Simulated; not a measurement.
ZrN:
```yaml
crystal:
  lattice:
    - [4.43180, 0.00000, 0.00000]
    - [0.00000, 4.43180, 0.00000]
    - [0.00000, 0.00000, 4.43180]
  atoms:
    - { symbol: Zr, position: [0.00000, 0.50000, 0.50000] }
    - { symbol: Zr, position: [0.50000, 0.00000, 0.50000] }
    - { symbol: Zr, position: [0.50000, 0.50000, 0.00000] }
    - { symbol: N, position: [0.50000, 0.00000, 0.00000] }
    - { symbol: N, position: [0.00000, 0.50000, 0.00000] }
    - { symbol: N, position: [0.00000, 0.00000, 0.50000] }
```

Relaxed with PBEsol. Special points in fractions of this cell's reciprocal vectors: Γ (0.000, 0.000, 0.000); X (0.000, 0.500, 0.000); M (0.500, 0.500, 0.000); R (0.500, 0.500, 0.500).

**Question.** List the band energies nearest the Fermi level at these points for PBEsol with spin–orbit coupling in a plane-wave PAW code.

**Answer.** In eV from the Fermi level; about four levels below and three above (degenerate sets whole), none deeper than 8.9 eV; points with the same levels are listed once.

```csv
k,below,above
Γ,-0.69 -0.69 -0.69 -0.69 -0.59 -0.59,0.02 0.02 0.03 0.03 0.03 0.03
X,-0.85 -0.85 -0.82 -0.82,1.26 1.26 1.32 1.32
M,-1.04 -1.04 -0.14 -0.14,0.45 0.45 0.51 0.51
R,-0.14 -0.14 -0.14 -0.14 -0.14 -0.14,1.31 1.31 4.86 4.86 4.86 4.86
```

Space group Pm-3m. The start of the workflow was typed in or built on a structure type; neither database checked (COD, Materials Project) lists it. It is not the phase usual at ambient conditions (space group No. 225). The cell was relaxed with PBEsol under the symmetry of its start; its stability against distortions is not shown here. No spin polarisation was allowed. The volume moved by 17 % from the start of the relaxation. With an odd number of electrons in the cell and no spin polarisation, the count alone makes it a metal.

Potentials: the earlier of the program's two PAW sets. The files were generated under PBE; for other functionals the program regenerates the frozen cores, and for LDA and PBEsol the local potential too.
